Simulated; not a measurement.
**What DFT gives for BeSe**

```yaml
crystal:
  lattice:
    - [0.00000, 2.56585, 2.56585]
    - [2.56585, 0.00000, 2.56585]
    - [2.56585, 2.56585, 0.00000]
  atoms:
    - { symbol: Be, position: [0.00000, 0.00000, 0.00000] }
    - { symbol: Se, position: [0.25000, 0.25000, 0.25000] }
```

Method: PBE, no spin polarisation; PAW, plane waves to 420 eV, 9×9×9 Γ-centred mesh, fermi-dirac occupations (width 0.0297 eV), atoms fixed.

- Charges: Bader charges in e: Be +1.57, Se -1.57. In the mean Be gives up most and Se takes most.
- Electronic structure: The gap is 2.62 eV, indirect (the least direct gap found is 4.42 eV). A semilocal functional usually gives too small a gap.
- Stress: The pressure is 2.1 GPa (compression positive), so with the atoms held at these fractions the cell would first expand.
- Relaxing would lower it.

Origin: a known structure type with other elements, at an estimated volume, so it need not be a known compound.

Run time: the run behind this (2 atoms in its input) took 22 s (wall time) on one thread (processor not recorded). The program was a development build.
